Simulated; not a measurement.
Cs2KMnF6 in space group I4/mmm (No. 139; Pearson symbol tI20) at seven volumes, DFT-r²SCAN with PAW potentials, shape and atoms relaxed at each. One row is withheld.

| V (Å³/atom) | P (GPa) | gap on the k-mesh (eV) |
|---|---|---|
| 16.786 | 4.82 | 1.10 |
| 17.340 | ? | ? |
| 17.893 | 1.30 | 1.17 |
| 18.446 | 0.00 | 1.19 |
| 19.000 | -1.06 | 1.22 |
| 19.553 | -1.93 | 1.26 |
| 20.107 | -2.62 | 1.29 |

Q: Fit the shown pressures and predict the withheld one.

A: P = (3/2)B₀(x^(7/2) − x^(5/2))[1 + (3/4)(B′ − 4)(x − 1)] with x = (V₀/V)^(2/3). Least squares on the six rows gives V₀ = 18.446 Å³/atom, B₀ = 39.0 GPa, B′ = 5.74. At V = 17.340, x = 1.0421 and P = 2.88 GPa. The run itself gave 2.88 GPa.

Q: Do the same for the gap.

A: A parabola in y = ln(V/V₀) gives E_g = 1.19 + (1.0)y + (1)y² eV; at y = -0.0618 that is 1.13 eV. The run gave 1.13 eV.

The workflow started from a Materials Project entry (that database holds measured and hypothetical structures alike); the Crystallography Open Database copy checked does not list it. COD files the formula under space group No. 225, so this cell is another polymorph or a model. Whether it is the stable phase at ambient conditions was not checked. The r²SCAN relaxation kept the symmetry of its start; its stability against distortions is not shown here. Magnetic state: ferromagnetic, the only order run, not a proven ground state. The cell computed holds one magnetic atom, so no antiferromagnetic order was within reach. Other orbital occupations within this spin state were not tried. No Hubbard U is applied. Scalar-relativistic: spin–orbit coupling is off unless named, which matters more the heavier the elements.

Potentials: the later of the program's two PAW sets.
